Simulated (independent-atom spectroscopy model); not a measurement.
Calculated core-loss signals from Born partial cross sections, each subshell integrated from its own tabulated edge; fine structure, white lines and giant resonances are missing. Listed are K, p, d and f edges from 35 to 3200 eV; where a pair is split by more than 0.35 of the window only the lower edge is given, and overlap of windows is ignored. Conditions: 80 keV beam, collection semi-angle 20 mrad, window 50 eV.

Q: Every element of the compound shows at least one peak. Which elements are present, and in what ratio?

```csv
edge (eV),relative intensity
36,100.0
228,7.9
394,0.93
454,3.1
```

In this model the signal per atom, relative to the largest, is 1.00 for the peak at 36, 0.0308 for the peak at 454.

A: TiMo. Assignments: 36 Mo N2,3, 228 Mo M4,5, 394 Mo M3, 454 Ti L2,3. Intensity over signal per atom gives Mo 100.0/1.00 ≈ 100, Ti 3.1/0.0308 ≈ 100, in the ratio 1 : 1.
